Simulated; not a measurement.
MoAs2:
```cif
data_As8Mo4
_chemical_formula_sum 'Mo4 As8'
_space_group_name_H-M_alt 'C2/m'
_space_group_IT_number 12
_space_group_name_Hall '-C 2y'
_cell_length_a 9.03880
_cell_length_b 3.27752
_cell_length_c 7.67750
_cell_angle_alpha 90.000
_cell_angle_beta 119.155
_cell_angle_gamma 90.000
loop_
_atom_site_label
_atom_site_type_symbol
_atom_site_symmetry_multiplicity
_atom_site_Wyckoff_symbol
_atom_site_fract_x
_atom_site_fract_y
_atom_site_fract_z
_atom_site_occupancy
Mo1 Mo 4 i 0.34669 0.00000 0.29891 1
As1 As 4 i 0.14594 0.50000 0.03212 1
As2 As 4 i 0.09800 0.00000 0.39309 1
```
(The calculation used a cell of 6 atoms; values per cell refer to that cell.)

Relaxed at zero pressure with the unnamed program at the PBEsol level (PAW).

The volume is lowered by 3 % and shape and atoms relax at that volume. What pressure results, and how do the axes share the change?

5.0 GPa; a -0.9 %, b -1.3 %, c -0.9 %; the energy rises by 8 meV/atom.

Give the new structure.


Space group C2/m (No. 12); a = 8.9610 Å, b = 3.2353 Å, c = 7.6117 Å, α = γ = 90.00°, β = 119.18°

```csv
atom,site,symmetry,x,y,z
Mo,4i,m,0.3464,0.0000,0.2989
As,4i,m,0.1450,0.5000,0.0314
As,4i,m,0.0984,0.0000,0.3918
```

The phase is kept; no other phase was compared at this pressure.

The first step of the workflow began from a Materials Project structure, measured or hypothetical; the Crystallography Open Database copy checked does not list it. COD files the formula under space group No. 5. Its standing as an ambient phase is unchecked. Symmetry was held in the PBEsol relaxation; whether a distortion lowers the energy is not shown. No spin polarisation was allowed.

Potentials: the later of the program's two PAW sets.
